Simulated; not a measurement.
A scan (energy against volume; even scaling of the relaxed cell, symmetry kept) gave these values. Computed with r2SCAN (plane waves to 500 eV, PAW, scalar-relativistic).

| Item | Result |
|---|---|
| Bulk modulus B₀ (third-order Birch-Murnaghan fit) | 185 GPa |
| Pressure derivative B₀′ (fit) | 5.6 |
| Equilibrium volume of the fit | 14.92 Å³/atom |

Of these crystals, all scanned alike, which one is it?
A) Pt (fcc, Cu type)
B) hypothetical YbSi₂ (fluorite)
C) Pd (fcc, Cu type)

C, Pd (fcc, Cu type). The others have, for the bulk modulus: Pt 271 GPa, YbSi2 53.5 GPa

All were relaxed with their symmetry unable to fall. Pd is run without spin polarisation. Pt is run without spin polarisation. Spin-orbit coupling is left out. YbSi2 is run without spin polarisation. YbSi2 was placed on the fluorite prototype; in this space group it isn't among the measured cells at hand, so it is a hypothetical phase, unless it forms under other conditions. The filling of the f shell was not checked against other fillings, so treat energies with care. (This holds for the magnetic or f-shell members.)

(Under strain, the slope of the energy per volume gives the stress and its curvature an elastic modulus.)
